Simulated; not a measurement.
An unnamed-code run. Input:

Unnamed-code input:
```yaml
crystal:
  lattice:
    - [0.0, 2.8477625456, 2.8477625456]
    - [2.8477625456, 0.0, 2.8477625456]
    - [2.8477625456, 2.8477625456, 0.0]
  atoms:
    - { symbol: Cl, position: [0.0, 0.0, 0.0] }
    - { symbol: Na, position: [0.5, 0.5, 0.5] }
kpoints:
  mp_grid: { grid: [8, 8, 8] }
  band_path:
    path:
      - [[0.0, 0.0, 0.0], [0.5, 0.0, 0.5], [0.625, 0.25, 0.625]]  # Γ-X-U
      - [[0.375, 0.375, 0.75], [0.0, 0.0, 0.0], [0.5, 0.5, 0.5], [0.5, 0.25, 0.75], [0.5, 0.0, 0.5]]  # K-Γ-L-W-X
      - [VBM, CBM]
    npoints: 18
basis: { xc_grid: 2 }
hamiltonian:
  xc: pbe
  pseudopotentials: { kind: paw }
scf:
  n_extra_bands: 8
  convergence: { dr2_threshold: 0.0000000001 }
  occupations: { method: fixed }
checkpoint: { write: static.run }
output:
  forces: true
  stress: true
  eigenvalues: true
  cutoff_correction: 700 eV
  dos:
    e_range: [-15.0, 12.0]
    de: 0.05
    nscf_kmesh: { grid: [13, 13, 13] }
    projected: { site_lists: { cell: [Cl, Na] } }
```

Output (shortened):

```
Pseudopotentials: kind: paw
Pseudopotential: Cl, paw, valence charge 7
Pseudopotential: Na, paw, valence charge 9
Functional definition: PBE
Crystal: 2 atoms, lattice volume = 46.189 Å³
Basis set: ecut = 420 eV, 893 PW (Γ), exchange–correlation on 54×54×54 points (8 copies of the dense FFT grid, shifted against one another)
Bands: 16, of which v1, the nominal top of the filled ones, is band 8 counted from 1 (7 counted from 0)
Symmetry: 48 space group operations
Space group: Fm-3m (ITA 225), of the structure as read, at distance tolerance 3.6e-5 Å
k-points: 29 of 512
Initial wavefunctions: pseudopotential atomic-orbital guess
Eigensolver: davidson
Functional: x = pbe(κ = 0.804, μ = 0.2195149727645171), c = pbe(β = 0.06672455060314922)
SCF iter   1: F=—  HF=-2569.555052 eV  |F-HF|=—  |Δ(HF+E_count)|=         —  Δρ=8.30e-4  dr2=4.51e-4  ethr=1.77e-3  ⟨swp⟩=5.0  Hψ=2119  notcnv=0  defer=164
all-band conjugate gradients solve this SCF's bands
preconditioner: auto → none
SCF iter   2: F=—  HF=-2569.555191 eV  |F-HF|=—  |Δ(HF+E_count)|=   1.39e-4  Δρ=9.48e-4  dr2=6.35e-4  ethr=2.82e-6  ⟨swp⟩=2.0  Hψ=961  notcnv=0  defer=171
SCF iter   3: F=—  HF=-2569.555021 eV  |F-HF|=—  |Δ(HF+E_count)|=   1.70e-4  Δρ=4.72e-4  dr2=1.62e-4  ethr=2.82e-6  ⟨swp⟩=2.0  Hψ=463  notcnv=0  defer=169
SCF iter   4: F=—  HF=-2569.554972 eV  |F-HF|=—  |Δ(HF+E_count)|=   4.89e-5  Δρ=1.69e-4  dr2=2.13e-5  ethr=1.01e-6  ⟨swp⟩=2.1  Hψ=451  notcnv=0  defer=125
SCF iter   5: F=—  HF=-2569.555012 eV  |F-HF|=—  |Δ(HF+E_count)|=   3.95e-5  Δρ=3.81e-5  dr2=1.07e-6  ethr=1.33e-7  ⟨swp⟩=2.1  Hψ=484  notcnv=0  defer=75
SCF iter   6: F=—  HF=-2569.555010 eV  |F-HF|=—  |Δ(HF+E_count)|=   2.13e-6  Δρ=1.43e-5  dr2=1.49e-7  ethr=6.69e-9  ⟨swp⟩=2.1  Hψ=474  notcnv=0  defer=75
SCF iter   7: F=—  HF=-2569.555010 eV  |F-HF|=—  |Δ(HF+E_count)|=   3.30e-8  Δρ=8.10e-6  dr2=4.92e-8  ethr=9.30e-10  ⟨swp⟩=1.0  Hψ=389  notcnv=0  defer=75
SCF iter   8: F=—  HF=-2569.555010 eV  |F-HF|=—  |Δ(HF+E_count)|=   1.52e-8  Δρ=1.97e-6  dr2=2.72e-9  ethr=3.07e-10  ⟨swp⟩=2.0  Hψ=472  notcnv=0  defer=75
SCF iter  10: F=-2569.555010 eV  HF=-2569.555010 eV  |F-HF|=4.55e-13  |Δ(HF+E_count)|=  1.73e-10  Δρ=1.21e-8  dr2=3.55e-14  ethr=1.00e-12  ⟨swp⟩=8.3  Hψ=2295  notcnv=0
SCF 1 converged in 10 iterations: F = -2569.555010 eV  dr2 = 3.55e-14
NSCF: frozen V_eff on 16 k-points
NSCF: frozen V_eff on 16 k-points
NSCF: frozen V_eff on 7 k-points
NSCF: frozen V_eff on 2 k-points
NSCF: frozen V_eff on 2 k-points
NSCF: frozen V_eff on 2 k-points
NSCF: frozen V_eff on 2 k-points
NSCF: frozen V_eff on 2 k-points
NSCF: frozen V_eff on 129 k-points
NSCF: frozen V_eff on 84 k-points
SCF converged after 10 iterations
Free energy (F): -2569.555010 eV
Harris-Foulkes:  -2569.555010 eV  (|F-HF|=4.55e-13)
Internal energy: -2569.555010 eV  (E = F + TS)
E sigma→0 (E₀):  -2569.555010 eV
Estimated correction to a cutoff of 700 eV: -0.000840 eV
Fermi energy:    0.885511 eV
--- Per-component energies (eV) ---
  E_band       = -238.302901
  E_kinetic    = 282.799854
  E_local      = -1544.075980  (includes V_loc(G=0)·N_el)
  E_nonlocal   = 143.523472
  E_hartree    = 544.729765
  E_xc         = -146.967280
  E_vxc        = -173.214856  (∫ρ·V_xc dr)
  E_paw        = -922.537714  (= ΣΔE_a)
  E_vpaw       = -36.794983  (= ΣTr[D̂ρ^β])
  E_aug_tail   = 0.000056  (compensation charges beyond the density's cutoff)
  E_ewald      = -927.027183
  E_smearing   =  0.000000  (= −TS)
  E_closure    = 0.000000  (closes the sum)
  Σ components = -2569.555010   (vs F -2569.555010, Δ=0.00e0)
  [band-id]    e_kinetic+e_local+e_nonlocal+2·e_hartree+e_vxc+e_vpaw+e_augmentation_tail = -238.302907   (vs E_band -238.302901, Δ=-5.77e-6)
--- Forces (eV/Å), atoms counted from 1 ---
  atom   1  Cl     0.00000000     0.00000000     0.00000000
  atom   2  Na     0.00000000     0.00000000     0.00000000
  max |Σ_I F_I| component: 0.0 eV/Å
--- Stress (GPa, compression-positive) ---
        0.004356       0.000000       0.000000
        0.000000       0.004356       0.000000
        0.000000       0.000000       0.004356
  P = ⅓ Tr σ = 0.0044 GPa (0.044 kbar)
  The stress holds the Pulay correction. Without it, at fixed plane waves, as pw.x and ABINIT print it: P = 0.0011 GPa
  The stress includes an estimate of the error left by incomplete SCF convergence (largest component 0.0000 GPa).
--- Band table (eV; the first three rows and the last of 29) ---
  k-point 0: bands = ["-48.0819", "-19.9921", "-19.9921", "-19.9921", "-11.7069", "0.8855", "0.8855", "0.8855", "5.8818", "11.8902", "11.8902", "11.8902", "13.9246", "13.9246", "15.6623", "17.7138"]
  k-point 1: bands = ["-48.0818", "-19.9958", "-19.9924", "-19.9924", "-11.6641", "0.5342", "0.8474", "0.8474", "6.3653", "11.3670", "12.0715", "12.0715", "13.6743", "13.6743", "16.5172", "17.5895"]
  k-point 2: bands = ["-48.0815", "-20.0048", "-19.9931", "-19.9931", "-11.5582", "-0.1601", "0.7583", "0.7583", "7.3358", "10.7896", "12.1336", "12.1336", "13.8917", "13.8917", "16.2812", "19.4908"]
  k-point 28: bands = ["-48.0810", "-20.0044", "-20.0044", "-20.0010", "-11.3406", "-0.2426", "-0.2426", "0.1716", "9.5623", "10.4803", "10.4803", "12.0518", "16.2997", "16.2997", "16.7632", "17.4058"]
  band table: 16 of 16 bands, residual norms ≤ 1.0e-3 eV
```

Cost: about 8 core-seconds (a rough figure) on shared cores.

Symmetry was held in the PBE relaxation; phonons on a q-mesh show no instability.

Potentials: the later of the program's two PAW sets.

The unnamed code is a plane-wave DFT program.
